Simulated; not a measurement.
Here is the system:

BaInHO₂:
```xyz
5
Lattice="4.2840 0.0000 0.0000 0.0000 4.2840 0.0000 0.0000 0.0000 3.8807" Properties=species:S:1:pos:R:3 pbc="T T T"
Ba     2.1420     2.1420     1.9403
In     0.0000     0.0000     0.0000
O      2.1420     0.0000     0.0000
O      0.0000     2.1420     0.0000
H      0.0000     0.0000     1.9403
```

This is the PBEsol-relaxed structure.

Task: All from plane-wave PAW PBEsol, unless another level is named. Estimate the Born charges (a third of the trace).

Result: Ba +2.78, In +3.48, O -2.57, H -1.11 e.

Task: Next, the electronic dielectric constant ε∞ (DFPT)?

Result: 5.29 (xx = yy), 5.90 (zz).

Task: Give the static dielectric constant ε0 (ions relaxed, cell fixed).

Result: 27.9 (xx = yy), 138 (zz).

Space group P4/mmm. The start of the workflow was typed in or built on a structure type; neither database checked (COD, Materials Project) lists it. Whether it is the stable phase at ambient conditions was not checked. The PBEsol relaxation kept the symmetry of its start. At this level the phase is dynamically unstable (imaginary phonons). Spin–orbit coupling is left out wherever it is not named.

Potentials: the earlier of the program's two PAW sets. The files were generated under PBE; for other functionals the program regenerates the frozen cores, and for LDA and PBEsol the local potential too.
